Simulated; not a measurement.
A run. Input:

Input:
```yaml
crystal:
  lattice:
    - [0.0, 2.3539855621, 2.3539855621]
    - [2.3539855621, 0.0, 2.3539855621]
    - [2.3539855621, 2.3539855621, 0.0]
  atoms:
    - { symbol: Ca, position: [0.0, 0.0, 0.0] }
    - { symbol: O, position: [0.5, 0.5, 0.5] }
kpoints:
  mp_grid: { grid: [10, 10, 10] }
  band_path:
    path:
      - [[0.0, 0.0, 0.0], [0.5, 0.0, 0.5], [0.625, 0.25, 0.625]]  # Γ-X-U
      - [[0.375, 0.375, 0.75], [0.0, 0.0, 0.0], [0.5, 0.5, 0.5], [0.5, 0.25, 0.75], [0.5, 0.0, 0.5]]  # K-Γ-L-W-X
      - [VBM, CBM]
    npoints: 18
basis: { xc_grid: 2 }
hamiltonian:
  xc: lda
  pseudopotentials: { kind: paw }
scf:
  n_extra_bands: 8
  convergence: { dr2_threshold: 0.0000000001 }
  occupations: { method: fixed }
checkpoint: { write: static.run }
output:
  forces: true
  stress: true
  eigenvalues: true
  cutoff_correction: 700 eV
  dos:
    e_range: [-15.0, 12.0]
    de: 0.05
    nscf_kmesh: { grid: [15, 15, 15] }
    projected: { site_lists: { cell: [Ca, O] } }
```

Output (shortened):

```
Pseudopotential: Ca, paw, valence charge 10
Pseudopotential: O, paw, valence charge 6
Functional definition: SPW92
Crystal: 2 atoms, lattice volume = 26.088 Å³
Basis set: ecut = 420 eV, 531 PW (Γ), exchange–correlation on 48×48×48 points (8 copies of the dense FFT grid, shifted against one another)
Bands: 16, of which v1, the nominal top of the filled ones, is band 8 counted from 1 (7 counted from 0)
Symmetry: 48 space group operations
Space group: Fm-3m (ITA 225), of the structure as read, at distance tolerance 3.0e-5 Å
k-points: 47 of 1000
SCF iter   1: F=—  HF=-2331.658930 eV  |F-HF|=—  |Δ(HF+E_count)|=         —  Δρ=1.74e-2  dr2=7.59e-2  ethr=1.77e-3  ⟨swp⟩=5.0  Hψ=3992  notcnv=0  defer=134
preconditioner: auto → none
SCF iter   2: F=—  HF=-2331.652453 eV  |F-HF|=—  |Δ(HF+E_count)|=   6.48e-3  Δρ=1.57e-2  dr2=5.00e-2  ethr=4.75e-4  ⟨swp⟩=2.1  Hψ=1373  notcnv=0  defer=260
SCF iter   3: F=—  HF=-2331.640043 eV  |F-HF|=—  |Δ(HF+E_count)|=   1.24e-2  Δρ=2.50e-3  dr2=9.02e-4  ethr=3.12e-4  ⟨swp⟩=2.1  Hψ=886  notcnv=0  defer=272
SCF iter   4: F=—  HF=-2331.639763 eV  |F-HF|=—  |Δ(HF+E_count)|=   2.80e-4  Δρ=4.85e-4  dr2=1.60e-5  ethr=5.64e-6  ⟨swp⟩=3.0  Hψ=1106  notcnv=0  defer=277
SCF iter   5: F=—  HF=-2331.639758 eV  |F-HF|=—  |Δ(HF+E_count)|=   5.04e-6  Δρ=4.02e-5  dr2=2.21e-7  ethr=9.98e-8  ⟨swp⟩=2.0  Hψ=1029  notcnv=0  defer=109
SCF iter   6: F=—  HF=-2331.639755 eV  |F-HF|=—  |Δ(HF+E_count)|=   2.45e-6  Δρ=4.25e-6  dr2=1.90e-9  ethr=1.38e-9  ⟨swp⟩=3.0  Hψ=1012  notcnv=0  defer=99
SCF iter   7: F=-2331.639755 eV  HF=-2331.639755 eV  |F-HF|=1.23e-11  |Δ(HF+E_count)|=  2.47e-10  Δρ=3.22e-7  dr2=2.10e-11  ethr=1.00e-12  ⟨swp⟩=9.6  Hψ=4570  notcnv=0
SCF 1 converged in 7 iterations: F = -2331.639755 eV  dr2 = 2.10e-11
NSCF: frozen V_eff on 16 k-points
NSCF: frozen V_eff on 16 k-points
NSCF: frozen V_eff on 16 k-points
NSCF: frozen V_eff on 6 k-points
NSCF: frozen V_eff on 5 k-points
NSCF: frozen V_eff on 5 k-points
NSCF: frozen V_eff on 5 k-points
NSCF: frozen V_eff on 3 k-points
NSCF: frozen V_eff on 129 k-points
NSCF: frozen V_eff on 120 k-points
SCF converged after 7 iterations
Free energy (F): -2331.639755 eV
Harris-Foulkes:  -2331.639755 eV  (|F-HF|=1.23e-11)
Internal energy: -2331.639755 eV  (E = F + TS)
E sigma→0 (E₀):  -2331.639755 eV
Estimated correction to a cutoff of 700 eV: -0.008871 eV
Fermi energy:    7.994212 eV
--- Per-component energies (eV) ---
  E_band       = -91.630544
  E_kinetic    = 455.922672
  E_local      = -860.169569  (includes V_loc(G=0)·N_el)
  E_nonlocal   = 117.006585
  E_hartree    = 282.476246
  E_xc         = -210.279987
  E_vxc        = -266.606155  (∫ρ·V_xc dr)
  E_paw        = -963.425653  (= ΣΔE_a)
  E_vpaw       = -102.739053  (= ΣTr[D̂ρ^β])
  E_aug_tail   = 0.002488  (compensation charges beyond the density's cutoff)
  E_ewald      = -1153.552624
  E_core_change = 0.380087  (= ΣΔE_core)
  E_smearing   =  0.000000  (= −TS)
  E_closure    = 0.000000  (closes the sum)
  Σ components = -2331.639755   (vs F -2331.639755, Δ=0.00e0)
  [band-id]    e_kinetic+e_local+e_nonlocal+2·e_hartree+e_vxc+e_vpaw+e_augmentation_tail = -91.630541   (vs E_band -91.630544, Δ=3.73e-6)
--- Forces (eV/Å), atoms counted from 1 ---
  atom   1  Ca     0.00000000     0.00000000     0.00000000
  atom   2  O      0.00000000     0.00000000     0.00000000
  max |Σ_I F_I| component: 0.0 eV/Å
--- Stress (GPa, compression-positive) ---
       -0.012778       0.000000       0.000000
        0.000000      -0.012778       0.000000
        0.000000       0.000000      -0.012778
  P = ⅓ Tr σ = -0.0128 GPa (-0.128 kbar)
--- Band table (eV; the first three rows and the last of 47) ---
  k-point 0: bands = ["-28.9094", "-9.8527", "-9.8527", "-9.8527", "-7.3329", "7.9942", "7.9942", "7.9942", "13.0821", "14.2641", "14.2641", "14.2641", "15.9341", "15.9341", "23.1004", "31.2917"]
  k-point 1: bands = ["-28.8958", "-10.0546", "-9.8590", "-9.8590", "-7.1269", "7.6114", "7.8361", "7.8361", "13.5490", "14.2292", "14.4521", "14.4521", "16.2044", "16.2044", "23.5746", "30.5264"]
  k-point 2: bands = ["-28.8599", "-10.4847", "-9.8755", "-9.8755", "-6.6846", "6.7861", "7.4600", "7.4600", "14.2036", "14.6752", "14.9727", "14.9727", "16.9019", "16.9019", "24.3830", "29.4666"]
  k-point 46: bands = ["-28.7205", "-10.4698", "-10.4124", "-10.3191", "-6.6036", "6.6804", "6.8326", "7.0617", "13.5128", "15.2771", "16.7982", "17.9636", "18.3350", "21.9397", "22.3997", "23.5556"]
```

Cost: very roughly 4 core-seconds on shared cores.

The cell was relaxed with LDA under the symmetry of its start; phonons on a q-mesh show no instability.

Potentials: the later of the program's two PAW sets.

The program is a plane-wave DFT code.
